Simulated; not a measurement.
CaS (rock salt, Fm-3m), the unnamed program at the r²SCAN level (PAW): ε∞ = 4.59, cell volume 46.20 Å³. Infrared-active transverse modes:

```csv
ω_TO (cm⁻¹),oscillator strength S_xx (e²/amu)
228.5,0.3041
```

### Question
Compute the static dielectric constant.

### Answer
Each mode adds (4.921e7/V) S/ω²: 6.20. So ε0 = 10.8.

### Question
What LO frequency does the Lyddane–Sachs–Teller relation give?

### Answer
ω_LO = ω_TO √(ε0/ε∞) = 351 cm⁻¹.

The cell was relaxed with r²SCAN under the symmetry of its start; phonons on a q-mesh show no instability.

Potentials: the later of the program's two PAW sets.
